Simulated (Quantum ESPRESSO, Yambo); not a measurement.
# Levels of theory for the gap of WS₂ monolayer

A free-standing WS$_{2}$ monolayer (symmetry P-6m2, slab cell 16.1 Å high): one geometry, one set of norm-conserving PBE (Quantum ESPRESSO, 74 Ry, without SOC) orbitals, self-energies from Yambo (6×6×1 Γ-centred k mesh, bands 2 to 95 and a 6 Ry block in the screening, 95 bands in G with the Bruneval-Gonze terminator, plasmon pole fitted at 27.2 eV, slab-truncated Coulomb interaction, stochastic integration of W near q = 0).

The layer was cut from Materials Project entry mp-224 and relaxed with PBE+D3(BJ) in a cell 16.1 Å high, with the Coulomb interaction truncated along z.

| level | gap K → K (eV) | rough Yambo cost |
|---|---|---|
| PBE (Quantum ESPRESSO) | 1.92 | – |
| exchange only (Hartree-Fock self-energy on PBE orbitals) | 6.75 | about 1/10 (6 states) |
| G0W0@PBE, plasmon pole | 2.83 | 1 (6 states) |

Bare exchange has no screening and gives the widest gap.

Costs are rough ratios of core time on shared machines.

Convergence of the G0W0 settings was not tested.

Spin-orbit coupling is left out, which matters for elements this heavy: edges can move by tenths of an eV.
